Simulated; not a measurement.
**What a trial cell of WCl5 relaxes into**

Level of theory: DFT PBE, scalar-relativistic, plane waves, PAW. Cutoff 420 eV, Gaussian smearing, Γ-centred meshes. Cell and atoms relax first on a coarse mesh, the cell is then made exact in the group found at 0.06 to 0.08 Å, and last on a converged mesh; the steps can't lower the symmetry of their start. No spin polarisation.

This trial cell of WCl5 was written down by chemical analogy (P-1, No. 2). Its size is a guess.

```cif
data_structure
_symmetry_space_group_name_H-M 'P-1'
_symmetry_Int_Tables_number 2
_cell_length_a 6.0870
_cell_length_b 7.0290
_cell_length_c 7.8580
_cell_angle_alpha 102.920
_cell_angle_beta 97.420
_cell_angle_gamma 106.780
_cell_volume 306.91
loop_
_atom_site_label
_atom_site_type_symbol
_atom_site_symmetry_multiplicity
_atom_site_Wyckoff_symbol
_atom_site_fract_x
_atom_site_fract_y
_atom_site_fract_z
_atom_site_occupancy
W1 W 2 i 0.89200 0.78400 0.78400 1
Cl1 Cl 2 i 0.99600 0.75200 0.51200 1
Cl2 Cl 2 i 0.61200 0.46400 0.70400 1
Cl3 Cl 2 i 0.17500 0.65250 0.88500 1
Cl4 Cl 2 i 0.61700 0.93150 0.69900 1
Cl5 Cl 2 i 0.80800 0.85600 0.09600 1
```

The zero of energy is the elements' standard structures at the same level (Cl₂ as a molecule); no fitted shifts are applied.

Problem. Where does the relaxation end?

Solution. The symmetry stays P-1 (No. 2). The volume per atom grows by 31.9 %, from 25.6 to 33.7 Å³. The shortest distance goes from 2.29 Å (W–Cl) to 2.28 Å (W–Cl). Conventional cell: a = 7.144 Å, b = 7.995 Å, c = 8.193 Å, α = 107.3°, β = 95.4°, γ = 111.4°. W has 4 Cl at 2.28–2.31 Å and 2 Cl at 2.47 Å; around Cl on its first site lies 1 W at 2.30 Å; Cl on its second site has 1 W at 2.31 Å; Cl on its third site has 1 W at 2.28 Å; Cl on its fourth site is surrounded by 1 W at 2.28 Å; 1 more site not described.

```xyz
12
Lattice="7.1444 0.0000 0.0000 -2.9181 7.4435 0.0000 -0.7729 -2.9267 7.6134" Properties=species:S:1:pos:R:3 pbc="T T T"
W     3.4990    3.6921    6.2364
W    -0.0455    0.8247    1.3770
Cl    4.4384    4.0187    4.1591
Cl    2.6564    1.6753    5.5026
Cl   -1.7453    2.6718    6.9824
Cl    1.5965    4.7711    5.5954
Cl    3.1940    6.0894    0.7781
Cl   -0.9850    0.4981    3.4543
Cl    0.7971    2.8415    2.1108
Cl    5.1988    1.8450    0.6311
Cl    1.8570   -0.2543    2.0181
Cl    0.2594   -1.5726    6.8353
```

Problem. How does it come out in energy, and is it a metal?

Solution. The formation energy is −0.898 eV/atom. The gap on the 6×6×6 mesh of the 12-atom cell is 0.44 eV.

Whether it is stable depends on the other phases of the system, which aren't compared here.

The last run used Gaussian smearing of 0.02 eV. No dispersion correction is applied, so the spacing and binding between layers, chains or molecules are poorly described. These runs have no spin–orbit coupling, which can matter for W. Kohn–Sham gaps at this level usually fall short of measured ones. A later test with randomly moved atoms came back to the same energy, though modes that don't fit the test's cell weren't probed.

Time and hardware: of two of the runs behind this (PBE cell relaxation; inputs of 12 atoms), the shorter took 1.9 min of wall time and the longer 7.1 min, on 1 to 4 threads of Intel Xeon at 2.7 GHz. Launch command of the longer: `dft run input.yaml --threads 4 --pin off --max-ram 10240MiB --backend cpu --events-out ev --progress --plain --runs-dir out`. The hosts were shared, so the times are rough. The program was a development build.
